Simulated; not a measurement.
A run. Input:

Input:
```yaml
crystal:
  lattice:
    - [-3.7558667945, -0.0012598609, -11.1699096447]
    - [-2.6448025944, -7.4647352249, 0.0]
    - [-7.5156331681, 0.0, 0.0]
  atoms:
    - { symbol: Cs, position: [0.7325994204, 0.5428746207, 0.9085839374] }
    - { symbol: Cs, position: [0.2671360888, 0.5434300854, 0.6409756712] }
    - { symbol: Hg, position: [0.0000650487, 0.0148254054, 0.9724804874] }
    - { symbol: Hg, position: [0.6162727284, 0.9150167034, 0.3224807554] }
    - { symbol: Hg, position: [0.3839503776, 0.9151506139, 0.9383999528] }
    - { symbol: I, position: [0.9999685925, 0.2896914192, 0.6386492573] }
    - { symbol: I, position: [0.9998826997, 0.6526949788, 0.0609859527] }
    - { symbol: I, position: [0.6108946535, 0.0493668726, 0.9154947819] }
    - { symbol: I, position: [0.3893179967, 0.0496613004, 0.5261442044] }
    - { symbol: I, position: [0.6173203551, 0.5477522628, 0.4673261468] }
    - { symbol: I, position: [0.3824620303, 0.5478678743, 0.084595872] }
    - { symbol: I, position: [0.1903474624, 0.0978792532, 0.1237141968] }
    - { symbol: I, position: [0.8097925458, 0.0977886099, 0.3141887839] }
kpoints:
  mp_grid: { grid: [3, 4, 4] }
  band_path:
    path:
      - [[0.0, 0.0, 0.0], [0.5, 0.0, 0.0]]  # Γ-X
      - [[0.0, 0.5, 0.0], [0.0, 0.0, 0.0], [0.0, 0.0, 0.5]]  # Y-Γ-Z
      - [[0.5, 0.5, 0.5], [0.0, 0.0, 0.0], [0.0, 0.5, 0.5]]  # R-Γ-T
      - [[0.5, 0.0, 0.5], [0.0, 0.0, 0.0], [0.5, 0.5, 0.0]]  # U-Γ-V
      - [VBM, CBM]
    npoints: 9
hamiltonian:
  xc: r2scan
  pseudopotentials: { kind: paw }
scf:
  n_extra_bands: 26
  convergence: { dr2_threshold: 0.0000000001 }
  occupations: { method: fixed }
checkpoint: { write: static.run }
output:
  forces: true
  stress: true
  eigenvalues: true
  cutoff_correction: 700 eV
  dos:
    e_range: [-15.0, 12.0]
    de: 0.05
    nscf_kmesh: { grid: [4, 6, 6] }
    projected: { site_lists: { cell: [Cs, Hg, I] } }
```

Output (shortened):

```
Pseudopotential: Cs, paw, valence charge 9
Pseudopotential: Hg, paw, valence charge 20
Pseudopotential: I, paw, valence charge 17
Functional definition: r2SCAN
Crystal: 13 atoms, lattice volume = 626.657 Å³
Basis set: ecut = 500 eV, 15893 PW (Γ), exchange–correlation on 360×240×240 points (64 copies of the dense FFT grid, shifted against one another)
Bands: 133, of which v1, the nominal top of the filled ones, is band 107 counted from 1 (106 counted from 0)
Symmetry: 1 space group operations
Space group: P1 (ITA 1), of the structure as read, at distance tolerance 8.6e-5 Å
k-points: 26 of 48 (time reversal used)
SCF iter   1: F=—  HF=-113090.257628 eV  |F-HF|=—  |Δ(HF+E_count)|=         —  Δρ=3.91e-3  dr2=8.87e-2  dr2_τ=7.38e-2  ethr=1.77e-3  ⟨swp⟩=5.3  Hψ=11024  notcnv=0  defer=603
preconditioner: auto → Resta (q_TF=auto, 2.281 Å⁻¹)
SCF iter   2: F=—  HF=-113090.287890 eV  |F-HF|=—  |Δ(HF+E_count)|=   3.03e-2  Δρ=1.72e-3  dr2=1.29e-2  dr2_τ=2.19e-3  ethr=4.14e-5  ⟨swp⟩=3.0  Hψ=5617  notcnv=0  defer=624
SCF iter   3: F=—  HF=-113090.288137 eV  |F-HF|=—  |Δ(HF+E_count)|=   2.47e-4  Δρ=4.87e-4  dr2=1.37e-3  dr2_τ=5.90e-5  ethr=6.01e-6  ⟨swp⟩=2.7  Hψ=4564  notcnv=0  defer=624
SCF iter   4: F=—  HF=-113090.288423 eV  |F-HF|=—  |Δ(HF+E_count)|=   2.86e-4  Δρ=1.14e-4  dr2=1.07e-4  dr2_τ=9.07e-6  ethr=6.41e-7  ⟨swp⟩=2.0  Hψ=4436  notcnv=0  defer=624
SCF iter   5: F=—  HF=-113090.288469 eV  |F-HF|=—  |Δ(HF+E_count)|=   4.57e-5  Δρ=4.07e-5  dr2=1.45e-5  dr2_τ=7.45e-7  ethr=4.99e-8  ⟨swp⟩=2.0  Hψ=5431  notcnv=0  defer=624
SCF iter   6: F=—  HF=-113090.288231 eV  |F-HF|=—  |Δ(HF+E_count)|=   2.38e-4  Δρ=1.21e-5  dr2=1.22e-6  dr2_τ=1.00e-7  ethr=6.80e-9  ⟨swp⟩=2.0  Hψ=4739  notcnv=0  defer=624
SCF iter   7: F=—  HF=-113090.288231 eV  |F-HF|=—  |Δ(HF+E_count)|=   8.37e-7  Δρ=3.54e-6  dr2=1.05e-7  dr2_τ=5.45e-9  ethr=5.69e-10  ⟨swp⟩=2.0  Hψ=5665  notcnv=0  defer=624
SCF iter   8: F=—  HF=-113090.288231 eV  |F-HF|=—  |Δ(HF+E_count)|=   1.25e-7  Δρ=8.18e-7  dr2=7.23e-9  dr2_τ=2.53e-10  ethr=4.90e-11  ⟨swp⟩=2.2  Hψ=5644  notcnv=0  defer=624
SCF iter  11: F=-113090.288231 eV  HF=-113090.288231 eV  |F-HF|=2.91e-11  |Δ(HF+E_count)|=  1.75e-10  Δρ=3.67e-8  dr2=1.99e-11  dr2_τ=9.93e-13  ethr=1.00e-12  ⟨swp⟩=19.5  Hψ=24114  notcnv=0
SCF 1 converged in 11 iterations: F = -113090.288231 eV  dr2 = 1.99e-11
NSCF: frozen V_eff on 112 k-points
NSCF: frozen V_eff on 112 k-points
NSCF: frozen V_eff on 79 k-points
NSCF: frozen V_eff on 7 k-points
NSCF: frozen V_eff on 7 k-points
NSCF: frozen V_eff on 7 k-points
NSCF: frozen V_eff on 7 k-points
NSCF: frozen V_eff on 77 k-points
NSCF: frozen V_eff on 76 k-points
SCF converged after 11 iterations
Free energy (F): -113090.288231 eV
Harris-Foulkes:  -113090.288231 eV  (|F-HF|=2.91e-11)
Internal energy: -113090.288231 eV  (E = F + TS)
E sigma→0 (E₀):  -113090.288231 eV
Estimated correction to a cutoff of 700 eV: -0.016507 eV
Fermi energy:    3.264735 eV
--- Per-component energies (eV) ---
  E_band       = -5317.169022
  E_kinetic    = 3597.416787
  E_local      = -33315.349907  (includes V_loc(G=0)·N_el)
  E_nonlocal   = -440.888213
  E_hartree    = 15898.002338
  E_xc         = -1911.265684
  E_vxc        = -2255.469225  (∫ρ·V_xc dr)
  E_paw        = -78810.430924  (= ΣΔE_a)
  E_vpaw       = -4838.792473  (= ΣTr[D̂ρ^β])
  E_aug_tail   = 0.000908  (compensation charges beyond the density's cutoff)
  E_vtau       = 139.908475  (kinetic-family band-sum trace: ∫τ·v_τ [+ j·A + Jᵃ·Aᵃ] dr)
  E_ewald      = -18108.010936
  E_core_change = 0.237399  (= ΣΔE_core)
  E_smearing   =  0.000000  (= −TS)
  E_closure    =  0.000000  (closes the sum)
  Σ components = -113090.288231   (vs F -113090.288231, Δ=0.00e0)
  [band-id]    e_kinetic+e_local+e_nonlocal+2·e_hartree+e_vxc+e_vpaw+e_augmentation_tail+e_vtau = -5317.168972   (vs E_band -5317.169022, Δ=5.05e-5)
--- Forces (eV/Å), atoms counted from 1 ---
  atom   1  Cs    -0.00020206     0.00003813     0.00012950
  atom   2  Cs    -0.00014527     0.00038339    -0.00040178
  atom   3  Hg     0.00010510     0.00000629     0.00021045
  atom   4  Hg     0.00006479    -0.00005166     0.00038566
  atom   5  Hg    -0.00047606    -0.00007476     0.00049840
  atom   6  I     -0.00007773    -0.00000191     0.00003068
  atom   7  I      0.00051689    -0.00048229    -0.00019948
  atom   8  I     -0.00021131    -0.00011439    -0.00018065
  atom   9  I      0.00030039     0.00000069     0.00008982
  atom  10  I      0.00005781     0.00013441     0.00008141
  atom  11  I     -0.00003852    -0.00008867    -0.00013814
  atom  12  I      0.00008026     0.00021172    -0.00053055
  atom  13  I      0.00002532     0.00003781     0.00002409
  max |Σ_I F_I| component: 1.23e-6 eV/Å
--- Stress (GPa, compression-positive) ---
        0.000427       0.000225       0.000435
        0.000225      -0.001288      -0.000036
        0.000435      -0.000036       0.000121
  P = ⅓ Tr σ = -0.0002 GPa (-0.002 kbar)
--- Band table (eV; the first three rows and the last of 26) ---
  k-point 0: bands = ["-112.7955", "-112.7952", "-112.6700", "-60.6750", "-60.6745", "-60.6551", "-60.6549", "-60.6512", "-60.6510", "-60.5757", "-60.5117", "-60.5097", "-41.6089", "-41.6087", "-41.6085", "-41.6082", "-41.5302", "-41.5298", "-41.5106", …
  k-point 1: bands = ["-112.7955", "-112.7952", "-112.6700", "-60.6750", "-60.6745", "-60.6551", "-60.6549", "-60.6512", "-60.6510", "-60.5757", "-60.5117", "-60.5097", "-41.6089", "-41.6087", "-41.6085", "-41.6082", "-41.5302", "-41.5298", "-41.5106", …
  k-point 2: bands = ["-112.7955", "-112.7952", "-112.6700", "-60.6750", "-60.6745", "-60.6551", "-60.6549", "-60.6512", "-60.6510", "-60.5757", "-60.5117", "-60.5097", "-41.6089", "-41.6087", "-41.6085", "-41.6082", "-41.5302", "-41.5298", "-41.5106", …
  k-point 25: bands = ["-112.7955", "-112.7952", "-112.6700", "-60.6750", "-60.6745", "-60.6551", "-60.6549", "-60.6512", "-60.6510", "-60.5757", "-60.5117", "-60.5097", "-41.6089", "-41.6087", "-41.6085", "-41.6082", "-41.5302", "-41.5298", "-41.5106", …
```

Cost: very roughly 70 core-minutes on shared cores.

Space group Cm. The first step of the workflow began from a Materials Project structure, measured or hypothetical; the Crystallography Open Database files this formula in space group No. 8, but the cells were not matched. Whether it is the stable phase at ambient conditions was not checked. The cell was relaxed with r²SCAN under the symmetry of its start; whether a distortion lowers the energy is not shown. Point labels and valley counts follow the cell and symmetry of the run, lower than the named group. Scalar-relativistic: spin–orbit coupling is off unless named, which matters more the heavier the elements.

Potentials: the later of the program's two PAW sets.

The program is a plane-wave DFT code.
